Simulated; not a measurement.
SnO$_{2}$ (rutile, in a nearly tetragonal cell) under volume change, DFT-r²SCAN with PAW potentials, shape and atoms relaxed at each volume.

| V (Å³/atom) | E − E(relaxed) (meV/atom) | P (GPa) | gap on the k-mesh (eV) |
|---|---|---|---|
| 10.999 | 75.1 | 24.25 | 2.89 |
| 11.361 | 31.3 | 14.71 | 2.48 |
| 11.724 | 7.3 | 6.69 | 2.11 |
| 12.087 | 0.0 | 0.00 | 1.77 |
| 12.449 | 6.5 | -5.55 | 1.46 |
| 12.812 | 24.4 | -10.09 | 1.19 |
| 13.174 | 51.5 | -13.73 | 0.96 |

Q: What does a third-order Birch–Murnaghan fit give for V₀, B₀ and B′?

A: V₀ = 12.09 Å³/atom, B₀ = 201 GPa, B′ = 5.3.

Q: How does the gap respond to pressure near equilibrium?

A: dE_g/d ln V ≈ -10.6 eV, so dE_g/dP = −(dE_g/d ln V)/B₀ ≈ 53 meV/GPa (for the gap sampled on this mesh).

Ideal rutile is P4_2/mnm; the starting cell was very slightly orthorhombic (Pnnm), and a and b stayed almost equal at every volume. The compressed points therefore describe rutile-like SnO$_{2}$, not the distorted CaCl$_{2}$-type phase that it takes under pressure. Spin–orbit coupling is left out wherever it is not named.

Potentials: the later of the program's two PAW sets.
